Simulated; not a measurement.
Ga2O3:
```yaml
crystal:
  lattice:
    - [2.99335, 0.00000, 0.00000]
    - [-1.49668, 2.59232, 0.00000]
    - [0.00000, 0.00000, 6.96967]
  atoms:
    - { symbol: Ga, position: [0.33333, 0.66667, 0.20015] }
    - { symbol: Ga, position: [0.66667, 0.33333, 0.79985] }
    - { symbol: O, position: [0.00000, 0.00000, 0.00000] }
    - { symbol: O, position: [0.33333, 0.66667, 0.69502] }
    - { symbol: O, position: [0.66667, 0.33333, 0.30498] }
```

Relaxed with PBEsol. Special points in fractions of this cell's reciprocal vectors: Γ (0.000, 0.000, 0.000); M (0.500, 0.000, 0.000); K (0.333, 0.333, 0.000); A (0.000, 0.000, 0.500); L (0.500, 0.000, 0.500); H (0.333, 0.333, 0.500).

Task: List the band energies nearest the valence-band maximum at these points for PBEsol (plane waves, PAW).

Result: In eV from the valence-band maximum; about four levels below and three above (degenerate sets whole), none deeper than 8.9 eV; points with the same levels are listed once.

```
k                          below            above
-  -----------------------------  ---------------
Γ   -1.01 -1.01 -0.83 -0.83 0.00   2.47 5.57 6.44
M        -1.88 -1.48 -0.72 -0.57   4.37 7.57 7.93
K  -3.60 -3.60 -0.83 -0.83 -0.74  6.78 6.78 10.09
A        -0.96 -0.96 -0.85 -0.85   3.41 4.95 6.47
L        -2.12 -1.77 -0.66 -0.23   4.58 7.37 7.44
H  -3.38 -3.38 -1.04 -1.04 -0.87  6.83 6.83 10.16
```

Space group P-3m1 (La2O3 or Ni2Al3 type). The cell is a constructed one: a structure type filled with these elements; neither database checked (COD, Materials Project) lists it. It is not the phase usual at ambient conditions (space group No. 12, 167). Symmetry was held in the PBEsol relaxation. At this level the phase is dynamically unstable (imaginary phonons). Spin–orbit coupling is left out wherever it is not named.

Potentials: the earlier of the program's two PAW sets. The files were generated under PBE; for other functionals the program regenerates the frozen cores, and for LDA and PBEsol the local potential too.
